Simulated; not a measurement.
## Straining CuSn

Computed with an electronic-structure code, DFT PBEsol, scalar-relativistic, plane waves, PAW. Settings: 420 eV cutoff, 12×12×10 k-mesh, Gaussian smearing of 0.10 eV, no spin polarisation.

Starting point, cell and atoms relaxed:

```xyz
4
Lattice="4.1200 0.0000 0.0000 -2.0600 3.5680 0.0000 0.0000 0.0000 4.9745" Properties=species:S:1:pos:R:3 pbc="T T T"
Cu    0.0000    0.0000    0.0000
Cu    0.0000    0.0000    2.4873
Sn    0.0000    2.3787    1.2436
Sn    2.0600    1.1893    3.7309
```

Deformation: biaxial strain in the a-b plane, with the length and tilt of c and the atoms relaxed, all within the symmetry that the strain leaves. Energies are extrapolated to zero smearing. On this cell's mesh the reference holds a stress of up to 0.40 GPa.

```tsv
strain (%)	ΔE (meV/atom)	a (Å)	b (Å)	c (Å)
-6.0	79.2	3.873	3.873	5.274
-4.0	34.2	3.955	3.955	5.148
-2.0	7.7	4.038	4.038	5.050
+0.0	0.0	4.120	4.120	4.974
+2.0	9.9	4.202	4.202	4.925
+4.0	32.6	4.285	4.285	4.868
+6.0	67.3	4.367	4.367	4.828
```

What stiffness (1/V) d²E/dε² at zero strain does a cubic fit over all points give?

A cubic fit gives (1/V) d²E/dε² = 355 GPa at zero strain (twice the biaxial modulus).

How does the free axis c answer a small strain?

Between the innermost points its strain is -0.63 times the applied one.

Wall time of the runs with 4 atoms in the input, where recorded: PBEsol single point, 15 s on one thread of AMD EPYC 7R43 (Zen 3); PBEsol cell relaxation (6 runs), 42 to 73 s each on one thread of Intel Xeon Platinum 8488C (Sapphire Rapids). The times give a sense of scale, and aren't a controlled comparison. The hosts were shared, so the times are rough. The program was a development build.
